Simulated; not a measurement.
SbPt (CsCl type), relaxed with PBE (plane waves, PAW): a = b = c = 3.4216 Å, α = β = γ = 90.00°.

ΔH_f (eV/atom): -0.07
B₀ by P(V) fit (GPa): 129

**Question.** The same phase is relaxed and computed with PBEsol in the same code. What are the cell and these values now?

**Answer.** a = 3.374 Å, b = 3.374 Å, c = 3.374 Å, α = 90.00°, β = 90.00°, γ = 90.00°.

- ΔH_f (eV/atom) = -0.08
- B₀ by P(V) fit (GPa) = 146

Constructed cells (a structure type filled with these elements, in neither database checked): SbPt, CsCl type. With PBEsol, C₁₁ (144 GPa) comes out just below C₁₂ (147 GPa), which would make the cell unstable to a tetragonal shear; so small a difference can change sign with the k-mesh and smearing, so this is no firm verdict. All cells were relaxed under the symmetry of their starts (and spin orders); stability against distortions was not tested throughout. Named crystals with no word on spin ran without spin polarisation. Spin–orbit coupling is left out wherever it is not named.

Potentials: the earlier of the program's two PAW sets. The files were generated under PBE; for other functionals the program regenerates the frozen cores, and for LDA and PBEsol the local potential too.

The program is a plane-wave DFT code.

Formation energies count from the lowest solids of the elements computed at the same level, not from gases.
